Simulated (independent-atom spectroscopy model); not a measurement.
Simulated: specular X-ray reflectivity by Parratt recursion with Névot-Croce roughness and Henke factors; no beam divergence or background; θ is the grazing angle of incidence, not 2θ. Photon energy 8047.8 eV (λ = 1.5406 Å).

Problem. A film of Ta lies on Si (density 2.33 g/cm³, roughness 0.86 nm). What thickness, density and surface roughness give this curve?

```csv
θ (°),log₁₀ R
0.07,-0.01
0.09,-0.01
0.11,-0.02
0.13,-0.02
0.15,-0.03
0.17,-0.03
0.19,-0.03
0.21,-0.04
0.23,-0.04
0.25,-0.05
0.27,-0.05
0.29,-0.06
0.31,-0.06
0.33,-0.07
0.35,-0.08
0.37,-0.09
0.39,-0.11
0.41,-0.13
0.43,-0.16
0.45,-0.21
0.47,-0.33
0.49,-0.55
0.51,-0.73
0.53,-0.95
0.55,-1.01
0.57,-1.27
0.59,-1.24
0.61,-1.43
0.63,-1.58
0.65,-1.49
0.67,-1.83
0.69,-1.79
0.71,-1.72
0.73,-2.12
0.75,-2.04
0.77,-1.93
0.79,-2.30
0.81,-2.36
0.83,-2.12
0.85,-2.38
0.87,-2.72
0.89,-2.37
0.91,-2.43
0.93,-2.94
0.95,-2.72
0.97,-2.54
0.99,-2.88
1.01,-3.19
1.03,-2.79
1.05,-2.84
```

Solution. The curve was made with thickness 54.8 nm, density 14.27 g/cm³ and roughness 0.79 nm. In a fit the fringe spacing fixes the thickness, the fringe contrast, and the critical angle where the film's is the higher one, the density, and the decay at high angle the roughness. Three successive clear minima on this grid, from 0.87° to 1.01°, give λ/(2Δsin θ) ≈ 63 nm without a refraction correction.
